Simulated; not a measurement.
## PaBr4: relaxation

The command:

```bash
dft run input.yaml --threads 2 --pin off --max-ram 2560MiB --backend cpu --events-out ev --progress --plain --runs-dir out
```

Input:

```yaml
crystal:
  lattice:
    - [-4.389158, 4.389158, 3.957902]
    - [4.389158, -4.389158, 3.957902]
    - [4.389158, 4.389158, -3.957902]
  atoms:
    - { symbol: Br, position: [0.361, 0.804, 0.557] }
    - { symbol: Br, position: [0.804, 0.747, 0.443] }
    - { symbol: Br, position: [0.747, 0.804, 0.943] }
    - { symbol: Br, position: [0.804, 0.361, 0.057] }
    - { symbol: Br, position: [0.639, 0.196, 0.443] }
    - { symbol: Br, position: [0.196, 0.639, 0.943] }
    - { symbol: Br, position: [0.253, 0.196, 0.057] }
    - { symbol: Br, position: [0.196, 0.253, 0.557] }
    - { symbol: Pa, position: [0.125, 0.875, 0.25] }
    - { symbol: Pa, position: [0.875, 0.125, 0.75] }
  symmetry: { tolerance: 0.0003 }
kpoints:
  mp_grid: { grid: [6, 6, 6], shift: [0, 0, 0] }
magnetization:
  spin_polarized: false
scf:
  occupations: { method: fermi_dirac }
  lower_state_search: "off"
hamiltonian:
  pseudopotentials: { kind: paw }
  xc: r2scan
basis:
  ecutwfc: 500
  fft_grid_basis: typed
relax:
  max_steps: 40
  cell: { p_target: 0.0 }
output:
  forces: true
  stress: true
  eigenvalues: true
  bader: true
  populations: true
  elf: true
  write_potential: true
  volumetric_format: npy
  dos:
    e_range: [-12, 8]
    de: 0.05
    projected: { site_lists: { Br: [Br], Pa: [Pa] } }
  write_density: true
checkpoint:
  read: saved_state
```

Origin of the cell: a database entry, scaled a little.

The smearing width isn't typed, so it takes its default of 0.1 eV.

The saved state is a converged single point of the same cell.

Steps («new basis» is an SCF on plane waves selected anew at the same cell):

```csv
step,ΔF (meV/atom),max force component (eV/Å),P (GPa),volume (Å³),SCF iterations,step was
1,0.0,0.659,3.73,304.99,12,accepted
2,-1.0,0.588,-2.23,320.79,8,accepted
3,-28.9,0.055,-0.17,317.05,8,accepted
4,-29.4,0.007,-0.01,318.26,8,accepted
5,-29.4,0.005,-0.03,318.85,7,accepted
6,-29.4,0.001,-0.03,319.01,5,accepted
7,-29.6,0.001,-0.03,319.01,7,new basis
```

The starting structure.

Space group I4_1/amd (No. 141); the run's cell has a = 7.362 Å, b = 7.362 Å, c = 7.362 Å, α = 106.80°, β = 106.80°, γ = 114.95°. Shortest distances: Br–Pa 2.75 Å, Br–Br 3.26 Å.

After:

Space group I4_1/amd (No. 141); the run's cell has a = 7.469 Å, b = 7.469 Å, c = 7.469 Å, α = 107.09°, β = 107.09°, γ = 114.34°. Shortest distances: Br–Pa 2.83 Å, Br–Br 3.34 Å.

```yaml
crystal:
  lattice:
    - [-4.43780, 4.43780, 4.04957]
    - [4.43780, -4.43780, 4.04957]
    - [4.43780, 4.43780, -4.04957]
  atoms:
    - { symbol: Br, position: [0.36402, 0.80209, 0.56193] }
    - { symbol: Br, position: [0.80209, 0.74016, 0.43807] }
    - { symbol: Br, position: [0.74016, 0.80209, 0.93807] }
    - { symbol: Br, position: [0.80209, 0.36402, 0.06193] }
    - { symbol: Br, position: [0.63598, 0.19791, 0.43807] }
    - { symbol: Br, position: [0.19791, 0.63598, 0.93807] }
    - { symbol: Br, position: [0.25984, 0.19791, 0.06193] }
    - { symbol: Br, position: [0.19791, 0.25984, 0.56193] }
    - { symbol: Pa, position: [0.12500, 0.87500, 0.25000] }
    - { symbol: Pa, position: [0.87500, 0.12500, 0.75000] }
```

```yaml
Free_energy_lowered_by: 29.6 meV/atom
Volume_change: 4.60 %
Final_pressure: -0.03 GPa
Relaxation_steps_listed: 7
Gap_on_the_mesh: none (metal)
```

Caveats: no spin-orbit coupling, though heavy elements are present; the relaxation held the start's symmetry, so the end may be a saddle point.

Time: 7.3 min on 2 threads of Intel(R) Xeon(R) Platinum 8259CL CPU @ 2.50GHz (Skylake/Cascade Lake) (shared host), peak memory 1.8 GiB, from a saved density.
